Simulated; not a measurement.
Level of theory: DFT PBE, scalar-relativistic, plane waves, PAW. Settings: cutoff 420 eV, Γ-centred meshes spaced at most about 0.3 Å⁻¹, and about 0.25 Å⁻¹ or finer for metals (2π included), Gaussian smearing. No spin polarisation.

These are static total energies at zero pressure.

Two forms of ZrHF2 were relaxed alike.

1.

```
Zr H F
1.0
     3.01449    0.00000    0.00000
     0.00000    3.01449    0.00000
     0.00000    0.00000    4.45659
Zr H F
1 1 2
Direct
  0.50000 0.50000 0.50000
  0.50000 0.50000 0.00000
  0.00000 0.00000 0.73912
  0.00000 0.00000 0.26088
```

2.

```
Zr H F
1.0
     3.26500    0.00000    0.00000
     0.00000    3.26500    0.00000
     0.00000    0.00000    3.54705
Zr H F
1 1 2
Direct
  0.00000 0.00000 0.00000
  0.50000 0.50000 0.00000
  0.00000 0.50000 0.50000
  0.50000 0.00000 0.50000
```

Problem. Which is lower in energy, and by how much?

Solution. Cell 2 is lower, by 186 meV/atom. Cell 1 has space group P4/mmm (No. 123), 10.1 Å³/atom and no gap on its mesh; cell 2 has space group P4/mmm (No. 123), 9.5 Å³/atom and no gap. Counting F or H atoms around Zr (for each partner element, those within 1.25 times its shortest distance or 1.15 times the sum of covalent radii, where it is the nearest in units of that sum or under 1.3), cell 1 has Zr 10 and cell 2 has Zr 12. The denser one is the lower, and pressure would at first widen the difference. Both come from invented guesses.

In P4/mmm at 10.1 Å³/atom, P4/mmm at 9.5 Å³/atom an odd number of electrons in the primitive cell allows no gap without spin; a larger cell or a magnetic state could open one. With hydrogen, zero-point motion can shift such differences by 10 meV/atom or more. A magnetic state wasn't ruled out in cells without spin, among them P4/mmm at 10.1 Å³/atom, P4/mmm at 9.5 Å³/atom. Cells relaxed within their symmetry can be saddle points.
